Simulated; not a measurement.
## Zn$_{5}$C$_{2}$, a known structure type with other elements, at an estimated volume

```xyz
14
Lattice="0.0000 0.0000 5.5283 6.2941 -3.2219 2.7641 6.2941 3.2219 -2.7641" Properties=species:S:1:pos:R:3 pbc="T T T"
Zn    3.2729    0.0000    1.3821
Zn    9.3153    0.0000    1.3821
Zn    9.3153    0.0000    4.1462
Zn    3.2729    0.0000    4.1462
Zn    6.2941    0.0000    1.3821
Zn    6.2941    0.0000    4.1462
C     7.8299    1.6432    2.7641
C     4.7584   -1.6432    2.7641
C     7.8299   -1.6432    5.5283
C     4.7584    1.6432    0.0000
Zn    7.2634   -2.2231    2.7641
Zn    5.3248    2.2231    2.7641
Zn    7.2634    2.2231    0.0000
Zn    5.3248   -2.2231    5.5283
```

The numbers come from plane-wave PAW DFT: PBE, no spin polarisation, 420 eV, 6×6×6 Γ-centred k points, cold occupations (width 0.0621 eV). Nothing was relaxed.

**Formation energy.** 1.25 eV an atom against the elements' usual phases (free molecules for gases, crystals otherwise, with no correction for O₂ or N₂), so at this geometry it isn't bound against them. Relaxing would lower it.
**Forces.** The largest is on Zn11 (and as large on other atoms): 0.31 eV/Å, components (-0.18, -0.25, 0.00). It makes 68° with the line to a nearest neighbour, C8 at 2.57 Å.
**Stress.** The pressure is -14.6 GPa (compression positive), so with the atoms held at these fractions the cell would first shrink. The principal stresses -15.6, -15.2, -12.9 GPa differ, so its shape would change too.
**At the Fermi level.** It is a metal, with about 6.5 states/eV a cell as the mean within 0.25 eV of the Fermi level, mostly C p (43 %) and Zn s (33 %).

Origin: a known structure type with other elements, at an estimated volume, so it need not be a known compound.

Run time: the run behind this (14 atoms in its input) took 3 min (wall time) on one thread (processor not recorded). The program was a development build.
